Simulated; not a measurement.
**Piezoelectric films for micro-actuators and harvesters**

A short materials screen. A film clamped on a beam works by its effective transverse coefficient e₃₁,f, which adds the part that comes from the free strain along the normal.

The yardstick is AlN. c-oriented films; the sign of axis 3 is chosen so that e₃₃ is positive. Field 20 V/μm.

Methods, by column: e₃₁, e₃₃, C₁₃, C₃₃: r²SCAN, relaxed-ion tensors by finite strain, axis 3 along c; ε₃₃: r²SCAN, linear response at fixed cell.

Working rules: e₃₁,f = e₃₁ − e₃₃ C₁₃/C₃₃; d₃₃,f = e₃₃/C₃₃; stress = |e₃₁,f| × field; figure = e₃₁,f²/(ε₀ε₃₃) = e₃₁,f²/(0.008854 ε₃₃) in GPa.

| crystal | e₃₁ (C/m²) | e₃₃ (C/m²) | C₁₃ (GPa) | C₃₃ (GPa) | ε₃₃ (static) | e₃₁,f (C/m²) | d₃₃,f (pm/V) | film stress (MPa) | harvesting figure (GPa) |
|---|---|---|---|---|---|---|---|---|---|
| LiNbO3 | 0.42 | 1.73 | 69 | 241 | 24.3 | −0.075 | 7.2 | 1.5 | 0.026 |
| 4H-SiC | −0.04 | 0.11 | 51 | 575 | 10.4 | −0.050 | 0.19 | 1.0 | 0.027 |
| 4H-ZnS | −0.11 | 0.15 | 45 | 149 | 8.63 | −0.155 | 1.0 | 3.1 | 0.31 |
| CdSe (wurtzite) | −0.15 | 0.26 | 37 | 82 | 10.3 | −0.267 | 3.2 | 5.3 | 0.78 |
| 4H-CdS | −0.20 | 0.39 | 44 | 94 | 9.17 | −0.383 | 4.1 | 7.7 | 1.8 |
| AlN (wurtzite), reference | −0.58 | 1.49 | 105 | 385 | 9.12 | −0.986 | 3.9 | 20 | 12 |

Started from generated or typed cells, with no claim that the phase is known: 4H-CdS. Runs started from generated or typed cells of the structure named: CdSe; AlN. Spin–orbit coupling is left out unless named.

Arithmetic for 4H-ZnS:

e₃₁,f = −0.11 − 0.15 × 45/149 = −0.155 C/m²; d₃₃,f = 1000 × 0.15/149 = 1.0 pm/V; film stress: |−0.155| × 20 = 3.1 MPa; harvesting figure: (−0.155)²/(0.008854 × 8.63) = 0.31 GPa.

In order of harvesting figure, highest first: AlN (12 ± 2.8), 4H-CdS (1.8 ± 0.42), CdSe (0.78 ± 0.18), 4H-ZnS (0.31 ± 0.075), 4H-SiC (0.027 ± 0.0066) ≈ LiNbO3 (0.026 ± 0.060). The ± follows from allowances picked for this note (e₃₁ 12 %, e₃₃ 12 %, C₁₃ 5 %, C₃₃ 5 %, ε₃₃ 8 %, 12 % for the model), carried to first order and added in quadrature; ≈ joins neighbours closer than their two ± added in quadrature. 0 of the 5 others clearly beat the reference on this figure.

Pareto front for high harvesting figure and high film stress: AlN (12, 20). The reference is on the front.

The usual expectation is that film stress rises with ε₃₃ (soft polar modes raise the permittivity and the piezoelectric response together, so good actuators are often poor sensors). These rows show the reverse (rank correlation −0.60 over 6 rows); without LiNbO3 it is −0.40.

Single-domain 0 K values; domain walls add much in ferroelectric films. Where several phases of a formula are at hand, those over 0.1 eV/atom above the lowest were not drawn (by r²SCAN where it compared them, else by the largest value; a layered or molecular lowest phase counts only with a dispersion term); other phases could lie lower still. Rows are perfect crystals in the structures named, stable or not; films, defects and interfaces will differ. Rows were sampled with a lean to familiar crystals, related or not, whatever their agreement with measurement; tables with many equal figures were not kept. Limits of the draw: polar uniaxial crystals, |e₃₃| over 0.1 C/m², ε₃₃ under 300; no unfamiliar magnets, and cubic perovskites only if shown or known to be stable. As a rule kept out of such tables: 4f compounds, open-shell compounds run without a Hubbard term, cells found unstable in the tests at hand, cells close to a higher symmetry, and runs set to a pressure or over 12 % in volume from the crystal's fullest run.
